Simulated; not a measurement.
AuCu3-type PaRh3

Level of theory: DFT, PBEsol, scalar-relativistic, collinear spin; plane waves to 420 eV with PAW datasets, 8×8×8 k-mesh, Gaussian smearing of 0.05 eV. The datasets are the program's generated set soft_2.

```xyz
4
Lattice="3.9989 0.0000 0.0000 0.0000 3.9989 0.0000 0.0000 0.0000 3.9989" Properties=species:S:1:pos:R:3 pbc="T T T"
Pa    0.0000    0.0000    0.0000
Rh    0.0000    1.9994    1.9994
Rh    1.9994    1.9994    0.0000
Rh    1.9994    0.0000    1.9994
```

The start was a prototype's sites filled with these elements; the Crystallography Open Database holds the compound in this structure.

Magnetic state: non-magnetic, site spin moments none.

Path: Γ–X–M–Γ–R–X | R–M, with Γ = (0.000, 0.000, 0.000), X = (0.000, 0.500, 0.000), M = (0.500, 0.500, 0.000), R = (0.500, 0.500, 0.500) in reciprocal vectors of the calculation's cell.

Levels between -5 and 2 eV from the Fermi level at the path's named points (both spins alike):
| point | below E_F (eV) | above E_F (eV) |
| --- | --- | --- |
| Γ | -4.96 -2.42 -2.42 -2.42 -0.63 -0.63 | 0.13 0.67 0.67 0.67 1.01 1.01 1.01 1.01 1.01 1.01 1.30 |
| X | -4.52 -4.49 -4.48 -4.31 -3.96 -3.72 -2.98 -2.98 -2.80 -2.80 -2.14 -1.82 -1.82 -1.33 -0.86 -0.54 | 0.67 1.74 1.74 1.85 |
| M | -3.97 -3.97 -3.82 -3.67 -3.17 -3.03 -3.03 -2.77 -2.26 -2.26 -2.23 -2.06 -2.00 -1.65 -1.65 -1.60 -1.04 | 1.49 1.49 1.84 1.88 1.88 1.98 |
| R | -4.53 -2.98 -2.98 -2.98 -2.29 -2.29 -2.29 -2.10 -2.10 -0.66 | 0.26 0.26 0.26 0.91 0.91 0.91 1.40 1.40 1.40 |

Question: By these bands, is it a metal or an insulator, and if it has a gap, where are the band edges on this path?

Answer: A metal: bands cross the Fermi level.

Scalar-relativistic only: spin–orbit splittings of the heavy atoms' levels are missing. The starting moments died out; a magnetic state reached from other starts isn't excluded.

Timing: the run behind this (4 atoms in its input, 2 SCF iterations) took 16 s of wall time on 4 threads (processor not recorded). The program was a development build.
